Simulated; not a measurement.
The cell whose phonons are given is a generated cell of NbP: the first start was made by placing the elements on the sites of a structure type, and the end was not matched to a known phase here, so it may be hypothetical.

Phonons of a relaxed structure of NbP by density-functional perturbation theory (low response-accuracy setting, no LO–TO term) at Γ and zone-boundary points with q components 0 or ½ of the primitive reciprocal vectors. Level of theory: PBE (plane waves to 420 eV, PAW, scalar-relativistic). Γ-centred k-mesh 12×8×10, Fermi–Dirac smearing 0.05 eV. The values are rounded to 5 cm⁻¹; in metals and narrow-gap cells they move by 10 % and more with mesh and smearing.

```
NbP
1.0
    3.58279     0.00000     0.00000
    0.00000     4.88007     0.00000
   -1.78705     0.00000     4.27309
Nb P
2 2
Direct
  0.81345   0.25000   0.62695
  0.18655   0.75000   0.37305
  0.11780   0.25000   0.23477
  0.88220   0.75000   0.76523
```

Space group Cmcm (No. 63).

```
q                              wavenumbers (cm⁻¹; i marks imaginary)
---------  ---------------------------------------------------------
Γ                  0 (×3), 85, 90, 130, 345 (×2), 365, 375, 380, 400
(½, 0, 0)   70, 75, 100 (×2), 180, 190, 320, 325, 355, 360, 365, 380
(0, ½, 0)  50i (×2), 95 (×2), 180 (×2), 350 (×2), 355 (×2), 395 (×2)
(½, ½, 0)  55 (×2), 170 (×2), 180 (×2), 320 (×2), 345 (×2), 375 (×2)
```

Problem. What do these wavenumbers say about the structure?

Solution. It is dynamically unstable: imaginary modes at (0, ½, 0) (50i cm⁻¹).

Problem. The atoms are displaced along the most unstable mode at (0, ½, 0) (one member of a degenerate set) (largest move 0.15 Å) and cell and atoms are relaxed. What results?

Solution. The pattern moves Nb by 1.00, P by 0.93 (largest amplitude of each element, relative to the largest of all) and lowers the symmetry to Cm (No. 8) in a cell of 8 atoms. On relaxation it does not go back: it reaches Amm2 (No. 38), 0.01 eV/atom below the parent; volume -2.1 %.

```cif
data_Nb8P8
_chemical_formula_sum 'Nb8 P8'
_space_group_name_H-M_alt 'Amm2'
_space_group_IT_number 38
_space_group_name_Hall 'A 2 -2'
_cell_length_a 9.67504
_cell_length_b 3.55772
_cell_length_c 8.50042
_cell_angle_alpha 90.000
_cell_angle_beta 90.000
_cell_angle_gamma 90.000
loop_
_atom_site_label
_atom_site_type_symbol
_atom_site_symmetry_multiplicity
_atom_site_Wyckoff_symbol
_atom_site_fract_x
_atom_site_fract_y
_atom_site_fract_z
_atom_site_occupancy
Nb1 Nb 4 c 0.25344 0.00000 0.18419 1
Nb2 Nb 2 b 0.50000 0.50000 0.37001 1
Nb3 Nb 2 a 0.00000 0.00000 0.76060 1
P1 P 4 c 0.23503 0.00000 0.88449 1
P2 P 2 b 0.50000 0.50000 0.66732 1
P3 P 2 a 0.00000 0.00000 0.06298 1
```
(The calculation used a cell of 8 atoms; values per cell refer to that cell.)

No spin polarisation in the result.
